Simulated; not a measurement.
TiPbO3 (tetragonal-perovskite type, space group P4mm)

```xyz
5
Lattice="3.8388 0.0000 0.0000 0.0000 3.8388 0.0000 0.0000 0.0000 4.7823" Properties=species:S:1:pos:R:3 pbc="T T T"
Ti     1.9194     1.9194     2.3009
Pb     0.0000     0.0000     0.1918
O      1.9194     1.9194     4.0409
O      1.9194     0.0000     1.7690
O      0.0000     1.9194     1.7690
```

In each cell atom 4 (O, nearest neighbour Ti at 1.992 Å; its periodic images, 3.8 Å or more away, move with it) moves by s·(0.000, -0.964, 0.267) (towards the nearest neighbour), the rest being held.

Level of theory: PBE (plane waves to 420 eV, PAW, scalar-relativistic). k mesh 7×7×6 (Γ-centred), Fermi-Dirac smearing 0.05 eV. Stress and pressure are positive under compression. F∥ is the force on the atom along that direction. F⊥ is the part of the force across the line. Spin-orbit coupling is left out, though Pb is heavy. TiPbO3 is run without spin polarisation. TiPbO3 was relaxed with its symmetry unable to fall.

| s (Å) | |F⊥| (eV/Å) | P (GPa) | F∥ (eV/Å) |
|---|---|---|---|
| -0.200 | 0.578 | 2.34 | 2.243 |
| -0.160 | 0.392 | ? | 1.731 |
| -0.120 | 0.250 | 0.83 | 1.264 |
| -0.080 | 0.142 | ? | 0.830 |
| -0.040 | ? | 0.08 | 0.413 |
| 0.000 | 0.000 | 0.00 | 0.000 |
| 0.040 | 0.048 | 0.12 | ? |
| 0.080 | 0.087 | 0.45 | -0.888 |
| 0.120 | 0.122 | 1.01 | -1.403 |
| 0.160 | 0.157 | 1.81 | -1.997 |
| 0.200 | 0.193 | 2.85 | -2.697 |

Question: Fill in the missing entries.

Answer: 
- -0.160, P (GPa): 1.49
- -0.080, P (GPa): 0.36
- -0.040, |F⊥| (eV/Å): 0.061
- 0.040, F∥ (eV/Å): -0.428

(A displaced cell: forces are minus the slopes of the energy, force constants its curvatures, and phonons follow from these.)
